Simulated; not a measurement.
Au2Pt:
```
CELL_PARAMETERS angstrom
      4.59986     0.00000     0.00000
     -2.29993     3.98360     0.00000
      0.00000     0.00000    26.00000
ATOMIC_POSITIONS crystal
  Au 0.33333 0.66667 0.50000
  Au 0.66667 0.33333 0.50000
  Pt 0.00000 0.00000 0.50000
```
The layer is periodic in x and y and isolated along z.

Relaxed with r²SCAN+D4.

Tabulate the total density of states from the unnamed program at the r²SCAN+D4 level (PAW).

States/eV per cell of 3 atoms, means over 0.25 eV bins, energy of the bin centre from the Fermi level.

| E (eV) | total |
|---|---|
| -7.85 | 0.47 |
| -7.60 | 0.51 |
| -7.35 | 0.53 |
| -7.10 | 0.57 |
| -6.85 | 1.00 |
| -6.60 | 3.80 |
| -6.35 | 3.40 |
| -6.10 | 3.78 |
| -5.85 | 2.57 |
| -5.60 | 2.27 |
| -5.35 | 2.42 |
| -5.10 | 1.33 |
| -4.85 | 0.82 |
| -4.60 | 2.69 |
| -4.35 | 8.14 |
| -4.10 | 11.10 |
| -3.85 | 4.61 |
| -3.60 | 2.56 |
| -3.35 | 3.00 |
| -3.10 | 5.48 |
| -2.85 | 10.32 |
| -2.60 | 6.21 |
| -2.35 | 6.84 |
| -2.10 | 7.29 |
| -1.85 | 3.21 |
| -1.60 | 2.39 |
| -1.35 | 2.06 |
| -1.10 | 5.97 |
| -0.85 | 3.26 |
| -0.60 | 8.97 |
| -0.35 | 8.78 |
| -0.10 | 1.76 |
| 0.15 | 1.41 |
| 0.40 | 1.34 |
| 0.65 | 0.69 |
| 0.90 | 0.64 |
| 1.15 | 0.63 |
| 1.40 | 0.62 |
| 1.65 | 0.62 |
| 1.90 | 0.86 |
| 2.15 | 0.91 |
| 2.40 | 0.98 |
| 2.65 | 1.13 |
| 2.90 | 1.10 |
| 3.15 | 1.22 |
| 3.40 | 0.67 |
| 3.65 | 1.17 |
| 3.90 | 0.88 |
| 4.15 | 1.08 |
| 4.40 | 1.05 |
| 4.65 | 1.01 |

Space group P6/mmm. The layer was typed in or built on a layer type; whether it exists free-standing was not checked. It is flat by the symmetry kept. Symmetry was held in the r²SCAN+D4 relaxation; whether a distortion lowers the energy is not shown. No spin polarisation was allowed. The pairwise dispersion correction was not fitted to metals. Spin–orbit coupling is left out wherever it is not named.

Potentials: the later of the program's two PAW sets.
